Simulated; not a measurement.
Al3GaN4 in space group P3m1 (No. 156; Pearson symbol hP8) under volume change, r²SCAN in a plane-wave PAW code, shape and atoms relaxed at each volume.

| V (Å³/atom) | E − E(relaxed) (meV/atom) | P (GPa) | gap on the k-mesh (eV) |
|---|---|---|---|
| 9.690 | [?] | [?] | [?] |
| 10.010 | [?] | [?] | [?] |
| 10.329 | 6.5 | 6.70 | 4.14 |
| 10.649 | 0.0 | 0.00 | 3.90 |
| 10.968 | 5.9 | -5.78 | 3.68 |
| 11.287 | 22.5 | -10.76 | 3.46 |
| 11.607 | 48.3 | -15.05 | 3.25 |

**Question.** Fill in the missing entries.

**Answer.** 
- 9.690, E − E(relaxed) (meV/atom): 65.1
- 9.690, P (GPa): 23.49
- 9.690, gap on the k-mesh (eV): 4.63
- 10.010, E − E(relaxed) (meV/atom): 27.4
- 10.010, P (GPa): 14.47
- 10.010, gap on the k-mesh (eV): 4.38

**Question.** What does a third-order Birch–Murnaghan fit give for V₀, B₀ and B′?

**Answer.** V₀ = 10.65 Å³/atom, B₀ = 207 GPa, B′ = 3.9.

**Question.** How does the gap respond to pressure near equilibrium?

**Answer.** dE_g/d ln V ≈ -7.7 eV, so dE_g/dP = −(dE_g/d ln V)/B₀ ≈ 37 meV/GPa (for the gap sampled on this mesh).

The start of the workflow was typed in or built on a structure type; neither database checked (COD, Materials Project) lists it. Its standing as an ambient phase is unchecked. Symmetry was held in the r²SCAN relaxation; its stability against distortions is not shown here. Spin–orbit coupling is left out wherever it is not named.

Potentials: the earlier of the program's two PAW sets. The files were generated under PBE; for other functionals the program regenerates the frozen cores, and for LDA and PBEsol the local potential too.
